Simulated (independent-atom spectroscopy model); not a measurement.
ErFeB₄: electron backscattering and penetration

Material: ErFeB₄, density 7.953 g/cm³ (from a DFT-relaxed cell). Monte Carlo simulation with 6000 electron tracks, free-atom Dirac elastic cross sections and the Joy-Luo stopping power; no straggling, secondaries or channelling.

Input settings:

```yaml
task: "sem"
elements: ["Er", "Fe", "B"]
counts: [1, 1, 4]
density: 7.953   # g/cm^3
beam_energy: [5, 7, 20]   # keV
tilt: 0   # deg
```

Beam tilt 0° from the normal.

```
beam (keV)  backscatter coefficient  mean exit energy / beam energy  depth holding 99 % of tracks (nm)  median deposition depth (nm)  radius holding 90 % of exits (nm)
         5                     0.33                            0.72                                130                            42                                 66
         7                     0.34                            0.72                                230                            70                                110
        20                     0.36                            0.72                               1200                           350                                640
```

Run: 0.72 s of CPU time on 1 thread of Intel(R) Xeon(R) Processor @ 2.60GHz (shared host), peak memory 0.87 GiB.
